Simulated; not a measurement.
Starting cell, WSi2 (MoSi2 type, space group I4/mmm):

```
WSi2
1.0
   -1.61458     1.61458     3.93362
    1.61458    -1.61458     3.93362
    1.61458     1.61458    -3.93362
W Si
1 2
Direct
  0.00000   0.00000   0.00000
  0.33458   0.33458   0.00000
  0.66542   0.66542   0.00000
```

In this cell atom 1 (W, nearest neighbour Si at 2.628 Å; its periodic images, 3.2 Å or more away, move with it) is moved by u·(0.707, 0.707, 0.000) + v·(0.000, 0.000, 1.000); the rest is frozen.

Level of theory: PBE (plane waves to 420 eV, PAW, scalar-relativistic). k mesh 16×16×16 (Γ-centred), Fermi-Dirac smearing 0.05 eV. E stands for the smeared free energy. With partly filled bands, energies and forces of such displacements shift with the k mesh and the smearing. Spin-orbit coupling is left out, though W is heavy. WSi2 is run without spin polarisation. WSi2 was relaxed with its symmetry unable to fall. ΔE is measured from the undisplaced structure. Axes are in Å.

Question: What ΔE (meV/cell) does the calculation give at all points of the grid u = -0.390, -0.195, 0.000, 0.195, 0.390 by v = -0.390, -0.195, 0.000, 0.195, 0.390?

Answer: ΔE (meV/cell), with u across and v down:

```csv
v \ u,-0.390,-0.195,0.000,0.195,0.390
-0.390,2337,1416,1162,1416,2337
-0.195,1267,488,271,488,1267
0.000,929,202,0,202,929
0.195,1267,488,271,488,1267
0.390,2337,1416,1162,1416,2337
```

(A displaced cell: forces are minus the slopes of the energy, force constants its curvatures, and phonons follow from these.)
